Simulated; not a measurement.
CF3 on a (100) slab of Si$_{3}$N$_{4}$ (P6_3/m (No. 176)), 10 planes, outer planes Si (top) and Si (bottom), its top face closed with OH (H on the anions), its bottom face closed with OH (H on the anions), 1 a cell of 44.4 Å², relaxed and still whole (its atoms last):

```yaml
crystal:
  lattice:
    - [5.82262, 0.00000, 0.00000]
    - [0.00000, 7.61924, 0.00000]
    - [0.00000, 0.00000, 28.33145]
  atoms:
    - { symbol: Si, position: [0.37500, 0.52904, 0.36206] }
    - { symbol: Si, position: [0.87500, 0.52904, 0.36206] }
    - { symbol: N, position: [0.12500, 0.00000, 0.37904] }
    - { symbol: N, position: [0.62500, 0.00000, 0.37904] }
    - { symbol: N, position: [0.12500, 0.63509, 0.37983] }
    - { symbol: N, position: [0.62500, 0.63509, 0.37983] }
    - { symbol: N, position: [0.37500, 0.32009, 0.38679] }
    - { symbol: N, position: [0.87500, 0.32009, 0.38679] }
    - { symbol: Si, position: [0.12500, 0.20984, 0.40260] }
    - { symbol: Si, position: [0.62500, 0.20984, 0.40260] }
    - { symbol: Si, position: [0.12500, 0.81920, 0.41613] }
    - { symbol: Si, position: [0.62500, 0.81920, 0.41613] }
    - { symbol: N, position: [0.37500, 0.81500, 0.44972] }
    - { symbol: N, position: [0.87500, 0.81500, 0.44972] }
    - { symbol: N, position: [0.12084, 0.19018, 0.46376] }
    - { symbol: N, position: [0.62107, 0.19024, 0.46376] }
    - { symbol: Si, position: [0.37137, 0.18139, 0.49744] }
    - { symbol: Si, position: [0.87136, 0.18147, 0.49751] }
    - { symbol: Si, position: [0.37399, 0.78761, 0.51086] }
    - { symbol: Si, position: [0.87389, 0.78766, 0.51086] }
    - { symbol: N, position: [0.12371, 0.67718, 0.52744] }
    - { symbol: N, position: [0.62387, 0.67709, 0.52741] }
    - { symbol: N, position: [0.37220, 0.36219, 0.53522] }
    - { symbol: N, position: [0.87225, 0.36209, 0.53551] }
    - { symbol: N, position: [0.37371, 0.99764, 0.53252] }
    - { symbol: N, position: [0.87365, 0.99765, 0.53256] }
    - { symbol: Si, position: [0.12280, 0.46803, 0.55166] }
    - { symbol: Si, position: [0.62248, 0.46805, 0.55175] }
    - { symbol: O, position: [0.36092, 0.51698, 0.30355] }
    - { symbol: O, position: [0.86090, 0.51702, 0.30355] }
    - { symbol: H, position: [0.51115, 0.50574, 0.28846] }
    - { symbol: H, position: [0.01112, 0.50574, 0.28845] }
    - { symbol: H, position: [0.23101, 0.98498, 0.35069] }
    - { symbol: H, position: [0.73089, 0.98497, 0.35067] }
    - { symbol: H, position: [0.35079, 0.01685, 0.56767] }
    - { symbol: H, position: [0.85021, 0.01679, 0.56769] }
    - { symbol: O, position: [0.13838, 0.48253, 0.61030] }
    - { symbol: O, position: [0.63285, 0.48267, 0.61035] }
    - { symbol: H, position: [0.99017, 0.49857, 0.62590] }
    - { symbol: H, position: [0.48076, 0.49528, 0.62464] }
    - { symbol: C, position: [0.85797, 0.48685, 0.71203] }
    - { symbol: F, position: [0.03815, 0.52945, 0.73858] }
    - { symbol: F, position: [0.67988, 0.59129, 0.72086] }
    - { symbol: F, position: [0.80206, 0.31888, 0.71738] }
```

Level of theory: DFT PBE+D3(BJ), scalar-relativistic, plane waves, PAW. Cutoff 420 eV; k points 3×2×1 on the computed 44-atom cell (Γ-centred); Gaussian smearing, width 0.05 eV; collinear spin. The cell repeats along c with a dipole correction in the vacuum.

It binds with 0.15 eV a molecule against the clean slab and the free molecule (no zero-point or thermal terms); its shortest contact is C–H 2.56 Å. Take first-order desorption with no barrier to adsorption, no reaction on the face and an assumed prefactor of 10^13 s⁻¹.

Question: How long does a molecule stay at 300 K?

Answer: τ = ν⁻¹·exp(E/k_BT) with k_BT = 0.0259 eV: E/k_BT = 5.8, so τ ≈ 3×10^-11 s. At about one hit a site a second (10⁻⁶ mbar) the coverage is near τ × 1 s⁻¹, so a layer needs more than atmospheric pressure.

Question: Where does its peak lie in a desorption experiment heated at 1 K/s?

Answer: The peak obeys E/(k_B·T_p²) = (ν/β)·exp(−E/k_BT_p). Solving gives T_p ≈ 57 K (E/k_BT_p = 30.6). An error of 0.1 eV in E moves it by about 38 K, and larger molecules have larger prefactors, which lowers it.

Question: Is this physisorption or chemisorption?

Answer: The contact of 2.56 Å is 2.39 times the sum of covalent radii, and deformation and lateral interaction add up to -0.05 eV; under 0.01 e cross the plane between them. This is physisorption.

Wall time of the runs, where recorded: PBE+D3(BJ) cell relaxation (14 atoms), 38 s on 4 threads; PBE+D3(BJ) single point (3 runs, 4 to 44 atoms), 25 s to 2.9 min each on 4 threads; PBE+D3(BJ) relaxation (4 runs, 4 to 44 atoms), 68 s to 51 min each on 1 to 4 threads. They ran on various AMD EPYC and Intel Xeon processors (where recorded). Launch command of the longest: `dft run input.yaml --threads 4 --pin off --max-ram 10240MiB --backend cpu --events-out ev --progress --plain --runs-dir out`. Each time covers all that its run computed. Some hosts were shared, so the times are rough. The program was a development build.
